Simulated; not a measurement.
Be (hcp (Mg type)), relaxed with r²SCAN+D4 (plane waves, PAW): a = b = 2.256 Å, c = 3.561 Å, α = β = 90.00°, γ = 120.00°.

**Question.** The same phase is relaxed and computed with LDA in the same code. What is the cell now?

**Answer.** a = 2.226 Å, b = 2.226 Å, c = 3.516 Å, α = 90.00°, β = 90.00°, γ = 120.00°.

All cells were relaxed under the symmetry of their starts (and spin orders); stability against distortions was not tested throughout.

Potentials: the earlier of the program's two PAW sets. The files were generated under PBE; for other functionals the program regenerates the frozen cores, and for LDA and PBEsol the local potential too.

The program is a plane-wave DFT code.
